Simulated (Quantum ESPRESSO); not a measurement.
**Band energies of WO3**

```
CELL_PARAMETERS angstrom
      3.80620     0.00000     0.00000
      0.00000     3.80620     0.00000
      0.00000     0.00000     3.80620
ATOMIC_POSITIONS crystal
  O  0.00000 0.00000 0.50000
  O  0.50000 0.00000 0.00000
  O  0.00000 0.50000 0.00000
  W  0.00000 0.00000 0.00000
```

PBE (pw.x of Quantum ESPRESSO, ONCV potentials, scalar-relativistic); path ΓXMΓRX,MR; energies in eV from the valence-band maximum.

```csv
k (1/Å),point,band 12,band 13,band 14,band 15,band 16,band 17,band 18,band 19
0.00,Γ,-1.16,-1.16,-1.05,-1.05,-1.05,0.67,0.67,0.67
0.24,,-1.75,-1.61,-1.22,-1.08,-1.08,0.68,1.58,1.58
0.47,,-2.42,-2.15,-1.34,-1.07,-1.07,0.70,2.99,2.99
0.83,X,-2.68,-2.42,-1.45,-1.07,-1.07,0.72,4.12,4.12
1.06,,-2.76,-2.09,-1.62,-1.40,-1.10,1.61,4.13,4.29
1.42,,-3.28,-2.19,-1.91,-1.80,-0.19,3.60,4.14,5.14
1.65,M,-3.46,-2.24,-1.89,-1.89,-0.01,4.14,4.14,5.51
1.97,,-3.22,-2.16,-1.84,-1.82,-0.29,3.60,3.68,4.81
2.18,,-2.81,-1.99,-1.75,-1.71,-0.65,2.80,2.95,3.80
2.39,,-2.22,-1.69,-1.62,-1.51,-0.96,1.89,2.05,2.62
2.71,,-1.28,-1.16,-1.14,-1.12,-1.12,0.78,0.81,0.90
2.82,Γ,-1.16,-1.16,-1.05,-1.05,-1.05,0.67,0.67,0.67
2.92,,-1.30,-1.18,-1.15,-1.10,-1.10,0.80,0.83,0.83
3.23,,-2.61,-2.44,-1.24,-1.24,-0.96,1.96,2.16,2.16
3.43,,-3.54,-3.45,-1.05,-1.05,-0.74,2.88,3.15,3.15
3.74,,-4.62,-4.62,-0.54,-0.54,-0.36,4.25,4.47,4.47
3.94,,-5.08,-5.08,-0.22,-0.22,-0.14,5.01,5.12,5.12
4.25,R,-5.34,-5.34,0.00,0.00,0.00,5.53,5.53,5.53
4.44,,-5.26,-5.18,-0.12,-0.08,-0.05,5.26,5.37,5.42
4.64,,-5.02,-4.72,-0.43,-0.34,-0.19,4.53,4.99,5.12
4.93,,-4.21,-3.39,-1.06,-0.96,-0.64,3.00,4.44,4.57
5.12,,-3.34,-2.25,-1.71,-1.16,-1.05,1.88,4.22,4.29
5.41,X,-2.68,-2.42,-1.45,-1.07,-1.07,0.72,4.12,4.12
5.41,M,-3.46,-2.24,-1.89,-1.89,-0.01,4.14,4.14,5.51
5.51,,-3.59,-2.42,-1.75,-1.75,-0.01,4.17,4.17,5.51
5.78,,-4.53,-4.39,-0.76,-0.76,-0.01,4.57,4.57,5.52
5.97,,-5.04,-5.04,-0.26,-0.26,0.00,5.06,5.06,5.52
6.24,R,-5.34,-5.34,0.00,0.00,0.00,5.53,5.53,5.53
```

The PBE gap is indirect, 0.67 eV, from R to Γ; the smallest direct gap is 1.72 eV. Another valence extremum on the path lies within 0.02 eV, too close to call.

Spin-orbit coupling is left out, which matters for elements this heavy: edges can move by tenths of an eV. The cell is held in this high symmetry; tilts and polar distortions were not searched.

Geometry of the Materials Project entry, not relaxed at this level.

The structure is a Materials Project entry; no match was found in the copy of COD used, and its stability was not checked.
